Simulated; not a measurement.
Zr$_{2}$NS$_{2}$:
```yaml
crystal:
  lattice:
    - [3.43935, 0.00000, 0.00000]
    - [-1.71968, 2.97857, 0.00000]
    - [0.00000, 0.00000, 38.00000]
  atoms:
    - { symbol: S, position: [0.33333, 0.66667, 0.42465] }
    - { symbol: Zr, position: [0.66667, 0.33333, 0.46598] }
    - { symbol: N, position: [0.00000, 0.00000, 0.50000] }
    - { symbol: Zr, position: [0.33333, 0.66667, 0.53402] }
    - { symbol: S, position: [0.66667, 0.33333, 0.57535] }
```
Free-standing layer in the xy plane with vacuum along z and no interaction between images.

Relaxed with PBE.

Task: Tabulate the total density of states from PBE in a plane-wave PAW code.

Result: States/eV per cell of 5 atoms, means over 0.25 eV bins, energy of the bin centre from the Fermi level.

| E (eV) | total |
|---|---|
| -7.85 | 0.00 |
| -7.60 | 0.00 |
| -7.35 | 0.00 |
| -7.10 | 0.00 |
| -6.85 | 0.00 |
| -6.60 | 0.00 |
| -6.35 | 0.00 |
| -6.10 | 0.18 |
| -5.85 | 1.23 |
| -5.60 | 1.92 |
| -5.35 | 2.91 |
| -5.10 | 1.77 |
| -4.85 | 3.02 |
| -4.60 | 4.80 |
| -4.35 | 8.05 |
| -4.10 | 1.87 |
| -3.85 | 4.53 |
| -3.60 | 6.20 |
| -3.35 | 1.25 |
| -3.10 | 3.51 |
| -2.85 | 4.66 |
| -2.60 | 4.21 |
| -2.35 | 4.99 |
| -2.10 | 5.64 |
| -1.85 | 5.83 |
| -1.60 | 2.91 |
| -1.35 | 1.76 |
| -1.10 | 0.49 |
| -0.85 | 1.09 |
| -0.60 | 0.97 |
| -0.35 | 1.10 |
| -0.10 | 1.21 |
| 0.15 | 1.35 |
| 0.40 | 1.73 |
| 0.65 | 1.33 |
| 0.90 | 1.45 |
| 1.15 | 1.47 |
| 1.40 | 1.49 |
| 1.65 | 2.49 |
| 1.90 | 2.79 |
| 2.15 | 4.38 |
| 2.40 | 3.87 |
| 2.65 | 3.39 |
| 2.90 | 4.37 |
| 3.15 | 3.27 |
| 3.40 | 2.64 |
| 3.65 | 6.33 |
| 3.90 | 5.95 |
| 4.15 | 6.59 |
| 4.40 | 2.50 |
| 4.65 | 3.98 |

Space group P-3m1 (M2XT2 MXene (fcc sites)-type). The layer was typed in or built on a layer type; whether it exists free-standing was not checked. The cell was relaxed with PBE under the symmetry of its start; whether a distortion lowers the energy is not shown. The workflow began spin-polarised and lost its moments. Spin–orbit coupling is left out wherever it is not named.

Potentials: the later of the program's two PAW sets.
